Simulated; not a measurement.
WGe2P4:
```xyz
7
Lattice="3.5489 0.0000 0.0000 -1.7745 3.0735 0.0000 0.0000 0.0000 46.0000" Properties=species:S:1:pos:R:3 pbc="T T F"
P      0.0000     2.0490    18.1849
Ge     1.7745     1.0245    19.2781
P      1.7745     1.0245    21.6116
W      0.0000     0.0000    23.0000
P      1.7745     1.0245    24.3884
Ge     1.7745     1.0245    26.7219
P      0.0000     2.0490    27.8151
```
Free-standing layer in the xy plane with vacuum along z and no interaction between images.

Relaxed with PBE.

Question: Tabulate the total density of states from PBE in a plane-wave PAW code.

Answer: States/eV per cell of 7 atoms, means over 0.25 eV bins, energy of the bin centre from the valence-band maximum.

| E (eV) | total |
|---|---|
| -7.85 | 2.06 |
| -7.60 | 1.40 |
| -7.35 | 1.50 |
| -7.10 | 2.85 |
| -6.85 | 1.12 |
| -6.60 | 0.43 |
| -6.35 | 0.41 |
| -6.10 | 0.42 |
| -5.85 | 0.46 |
| -5.60 | 2.08 |
| -5.35 | 3.10 |
| -5.10 | 2.14 |
| -4.85 | 1.24 |
| -4.60 | 5.11 |
| -4.35 | 3.15 |
| -4.10 | 5.34 |
| -3.85 | 3.92 |
| -3.60 | 3.25 |
| -3.35 | 5.09 |
| -3.10 | 3.68 |
| -2.85 | 4.04 |
| -2.60 | 5.56 |
| -2.35 | 6.83 |
| -2.10 | 5.98 |
| -1.85 | 7.12 |
| -1.60 | 3.72 |
| -1.35 | 3.95 |
| -1.10 | 3.76 |
| -0.85 | 5.71 |
| -0.60 | 2.50 |
| -0.35 | 1.41 |
| -0.10 | 1.07 |
| 0.15 | 0.00 |
| 0.40 | 0.01 |
| 0.65 | 0.37 |
| 0.90 | 1.02 |
| 1.15 | 3.21 |
| 1.40 | 1.96 |
| 1.65 | 2.52 |
| 1.90 | 4.42 |
| 2.15 | 5.59 |
| 2.40 | 5.93 |
| 2.65 | 4.58 |
| 2.90 | 6.07 |
| 3.15 | 5.83 |
| 3.40 | 3.71 |
| 3.65 | 4.65 |
| 3.90 | 3.05 |
| 4.15 | 1.65 |
| 4.40 | 4.48 |
| 4.65 | 4.63 |
| 4.90 | 7.09 |
| 5.15 | 4.63 |

Space group P-6m2 (MA2Z4 (prismatic core, outer Z over the empty site)-type). The layer was typed in or built on a layer type; whether it exists free-standing was not checked. The PBE relaxation kept the symmetry of its start; whether a distortion lowers the energy is not shown. No spin polarisation was allowed. Spin–orbit coupling is left out wherever it is not named.

Potentials: the later of the program's two PAW sets.
